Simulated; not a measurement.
SnSe:
Space group Cmcm (No. 63); a = 3.969 Å, b = 11.117 Å, c = 6.217 Å, α = β = γ = 90.00°

```csv
atom,site,symmetry,x,y,z
Sn,4c,m2m,0.0000,0.1583,0.2500
Se,4c,m2m,0.0000,0.1698,0.7500
```
(The calculation used a cell of 4 atoms; values per cell refer to that cell.)

Relaxed with PBE+D3(BJ).

### Question
Decompose the optical modes at the zone centre into irreducible representations, and say which are infrared and Raman allowed.

### Answer
Point group mmm: Γ_opt = 2Ag + 2B1g + B1u + B2u + 2B3g + B3u. Infrared: B1u, B2u, B3u. Raman: Ag, B1g, B3g.

### Question
Assign frequencies (DFPT, the unnamed program at the PBE+D3(BJ) level (PAW); without the LO–TO term).

### Answer
B1u 57i, B3g 36, B1g 38, Ag 41, B3g 101, B3u 133, B1g 139, Ag 174, B2u 185 cm⁻¹.

Subscripts of B labels follow the axes of the standard setting.

This is a known high-temperature phase of the composition, computed here at zero pressure and temperature. The cell was relaxed with PBE+D3(BJ) under the symmetry of its start. At this level the phase is dynamically unstable (imaginary phonons). Spin–orbit coupling is left out wherever it is not named.

Potentials: the later of the program's two PAW sets.
